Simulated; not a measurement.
YHg2: course of a relaxation

Method: DFT PBEsol, scalar-relativistic, plane waves, PAW. (420 eV cutoff, 12×12×12 k-mesh, Gaussian smearing of 0.10 eV, no spin polarisation)

What was changed: uniaxial strain along c, with a, b and atoms relaxed: -2.0 %.

Spin–orbit coupling is left out, which can shift energies with elements as heavy as these.

Command:

```bash
dft run input.yaml --threads 1 --pin off --max-ram 1331MiB --backend cpu --events-out ev --progress --plain --runs-dir out
```

Input:

```yaml
crystal:
  lattice:
    - [4.8657943895, 0.0, 0.0]
    - [-2.4328971948, 4.2139015509, 0.0]
    - [0.0, 0.0, 3.3292027274]
  atoms:
    - { symbol: "Y", position: [0.0, 0.0, 0.0] }
    - { symbol: Hg, position: [0.3333333333, 0.6666666667, 0.5] }
    - { symbol: Hg, position: [0.6666666667, 0.3333333333, 0.5] }
basis:
  ecutwfc: 420
kpoints:
  mp_grid: { grid: [12, 12, 12] }
hamiltonian:
  xc: pbesol
scf:
  occupations: { method: gaussian, width: 0.1 }
output:
  forces: true
  stress: true
  eigenvalues: true
relax:
  adjacent_minimum: "off"
  f_tol: 0.008
  max_steps: 40
  cell: { stress_tol: 0.015, fix: [c, angles] }
```

F is the free energy. Steps run on the plane waves of an earlier cell, but the last one, and at times one on the way, on a freshly chosen basis, so a repeated geometry can differ a little in energy. The held parts of the cell keep their stress, so P needn't end at zero.

Steps:

```tsv
step	F − F(1) (eV)	largest force component (eV/Å)	V (Å³/atom)	P (GPa)
1	0.0000	0.000	22.754	0.34
2	0.0000	0.000	22.729	0.44
3	0.0000	0.000	22.739	0.40
4	0.0000	0.000	22.739	0.40
```

Relaxed structure:

```xyz
3
Lattice="4.8642 0.0000 0.0000 -2.4321 4.2126 0.0000 0.0000 0.0000 3.3292" Properties=species:S:1:pos:R:3 pbc="T T T"
Y     0.0000    0.0000    0.0000
Hg    0.0000    2.8084    1.6646
Hg    2.4321    1.4042    1.6646
```

It takes space group P6/mmm (No. 191, hexagonal). Conventional cell: a = 4.864 Å, b = 4.864 Å, c = 3.329 Å, α = 90.00°, β = 90.00°, γ = 120.00°. Y (site symmetry 6/mmm) is surrounded by 12 Hg at 3.26 Å and 2 Y at 3.33 Å. Hg (site symmetry -6m2) has 3 Hg at 2.81 Å as nearest neighbours.

The run converged. The run took about 2.1 core-minutes.